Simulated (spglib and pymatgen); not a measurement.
BeI$_{2}$ structure problem

The cell below is in an arbitrary setting: basis, origin, orientation and order of atoms are not standard.

```
BeI2
1.0
    0.00000    11.60670     0.00000
    3.13147     5.80335    -3.04782
   -6.26294     0.00000     0.00000
Be I
2 4
Direct
  0.31404   0.60087   0.21749
  0.81404   0.60087   0.71749
  0.17941   0.10087   0.68046
  0.67941   0.10087   0.75452
  0.94867   0.10087   0.25452
  0.44867   0.10087   0.18046
```

Q: Find the space group, the conventional cell and the occupied Wyckoff positions.

A: Orthorhombic, point group mmm, Pearson symbol oI12; the primitive cell holds 6 atoms. Sites, in one of the equivalent choices of origin:

Space group Ibam (No. 72); a = 6.263 Å, b = 11.607 Å, c = 6.096 Å, α = 90.00°, β = 90.00°, γ = 90.00°

```tsv
atom	site	symmetry	x	y	z
Be	4a	222	0.0000	0.0000	0.2500
I	8j	..m	0.2130	0.1154	0.0000
```

The structure is the DFT-relaxed one (GGA, GGA+U or r2SCAN) of Materials Project entry mp-570886. By spglib and pymatgen, symprec 0.01 Å.
